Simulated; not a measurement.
FeGe:
```xyz
4
Lattice="4.0752 0.0000 0.0000 0.0000 4.0752 0.0000 0.0000 0.0000 3.0289" Properties=species:S:1:pos:R:3 pbc="T T T"
Fe     0.0000     0.0000     0.0000
Ge     2.0376     0.0000     1.5144
Fe     2.0376     2.0376     0.0000
Ge     0.0000     2.0376     1.5144
```
Starting moments (μB, in the order of the atoms Fe Ge Fe Ge): 1.9 0.0 -1.9 0.0.

Relaxed with r²SCAN. Special points in fractions of this cell's reciprocal vectors: Γ (0.000, 0.000, 0.000); X (0.000, 0.500, 0.000); M (0.500, 0.500, 0.000); Z (0.000, 0.000, 0.500); R (0.000, 0.500, 0.500); A (0.500, 0.500, 0.500).

Question: List the band energies nearest the Fermi level at these points for plane-wave PAW r²SCAN.

Answer: In eV from the Fermi level; about four levels below and three above (degenerate sets whole), none deeper than 8.9 eV; points with the same levels are listed once.

```json
[
 {"k": "Γ ↑", "below": "-1.81 -0.99 -0.16 -0.16", "above": "0.86 1.60 1.84"},
 {"k": "X ↑", "below": "-1.01 -0.48 -0.25 -0.14", "above": "1.27 2.17 2.66"},
 {"k": "M ↑", "below": "-2.36 -1.19 -0.39 -0.39", "above": "0.71 1.66 7.45 7.45"},
 {"k": "Z ↑", "below": "-2.03 -2.03 -1.62 -0.64", "above": "1.03 1.89 2.64"},
 {"k": "R ↑", "below": "-1.26 -0.49 -0.28 -0.22", "above": "1.64 1.96 2.20"},
 {"k": "A ↑", "below": "-1.57 -1.57 -0.79 -0.47", "above": "1.18 1.50 1.50"}
]
```

Space group P4/mmm (nearly CsCl type). A made-up cell: these elements were put on the sites of a structure type; neither database checked (COD, Materials Project) lists it. COD files the formula under space group No. 198, so this cell is another polymorph or a model. Whether it is the stable phase at ambient conditions was not checked. The cell lies within 0.15 Å of space group Pm-3m (CsCl type), so the lower symmetry may be a remainder of the relaxation or due to the spin order. Symmetry was held in the r²SCAN relaxation, as lowered by the spin order; its stability against distortions is not shown here. Spin order of the final state: antiferromagnetic, chosen from 4 collinear starts compared on coarse meshes (ties went to the first, and starts can fall back to one state), not a proven ground state. Other orbital occupations within this spin state were not tried. For itinerant 3d metals, meta-GGAs of the SCAN family and hybrids are commonly reported to give too large moments. Point labels and valley counts follow the cell and symmetry of the run, lower than the named group. Spin–orbit coupling is left out wherever it is not named.

Potentials: the later of the program's two PAW sets.
